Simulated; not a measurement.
Relaxed MoP (WC type, space group P-6m2):

```yaml
crystal:
  lattice:
    - [6.38178, 0.00000, 0.00000]
    - [-1.59545, 2.76339, 0.00000]
    - [3.19089, 0.00000, 3.15703]
  atoms:
    - { symbol: Mo, position: [0.00000, 0.00000, 0.00000] }
    - { symbol: Mo, position: [0.50000, 0.00000, 0.00000] }
    - { symbol: P, position: [0.08333, 0.33333, 0.50000] }
    - { symbol: P, position: [0.58333, 0.33333, 0.50000] }
```

A phonon eigenvector at L = (0.5, 0.0, 0.5) is frozen into this cell: atom i moves by Q times the vector below, so Q is the largest atomic displacement, in Å. The cell is held. (q is in reciprocal vectors of the primitive cell; the cell shown is doubled to hold the pattern.)

```tsv
atom	x	y	z
Mo1	-0.866	-0.500	0.000
Mo2	0.866	0.500	0.000
P3	0.000	0.000	-0.746
P4	0.000	0.000	0.746
```

Method: LDA (plane waves to 420 eV, PAW, scalar-relativistic). k mesh 17×17×17 (Γ-centred), Fermi-Dirac smearing 0.05 eV. The energy includes the smearing's −TS. With partly filled bands, energies and forces of such displacements shift with the k mesh and the smearing. MoP is run without spin polarisation. MoP was relaxed with its symmetry unable to fall. The zero of ΔE is the undisplaced structure. The last digit holds for this mesh only.

```
Q (Å)   ΔE (meV/cell)
------  -------------
-0.180       withheld
-0.150          313.8
-0.120          199.5
-0.090          111.5
-0.060           49.4
-0.030           12.4
0.000             0.0
0.030            12.4
0.060            49.4
0.090           111.5
0.120           199.5
0.150           313.8
0.180        withheld
```

Question: Fit an even polynomial form (powers 2, 4) to the given rows and predict ΔE at Q = 0.180.

Answer: Least squares on the 11 given rows: ΔE = (13680)·Q² + (11990)·Q⁴, in meV/cell with Q in Å; root-mean-square residual 0.06 meV/cell. At 0.180 the fit gives 455.8 meV/cell; the calculation gives 453.5 meV/cell, so the extrapolation is off by 2.3 (+0.5 %). The quadratic term alone would give 443.2 meV/cell.

(For displaced atoms, the force is minus the slope of the energy, and its curvature is a force constant, which sets phonon frequencies.)
